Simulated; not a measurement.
A starting guess for SrTiO$_{3}$:

```xyz
5
Lattice="3.8658 0.0000 0.0000 0.0000 3.8658 0.0000 0.0000 0.0000 3.8658" Properties=species:S:1:pos:R:3 pbc="T T T"
Sr     0.0000     0.0000     0.0000
Ti     1.9329     1.9329     1.9329
O      0.0000     1.9329     1.9329
O      1.9329     1.9329     0.0000
O      1.9329     0.0000     1.9329
```

Problem. What pressure does plane-wave PAW PBEsol find here?

Solution. 3.8 GPa.

Problem. Cell and atoms are relaxed under the start's symmetry. What changes?

Solution. The volume grows by 2.0 % and the energy changes by -3 meV/atom; space group Pm-3m. Structure at the end of this first relaxation, on a coarse k-mesh:
```xyz
5
Lattice="3.8911 0.0000 0.0000 0.0000 3.8911 0.0000 0.0000 0.0000 3.8911" Properties=species:S:1:pos:R:3 pbc="T T T"
Sr     0.0000     0.0000     0.0000
Ti     1.9455     1.9455     1.9455
O      0.0000     1.9455     1.9455
O      1.9455     1.9455     0.0000
O      1.9455     0.0000     1.9455
```

The cell was relaxed with PBEsol under the symmetry of its start. The run is not spin-polarised.

Potentials: the later of the program's two PAW sets.
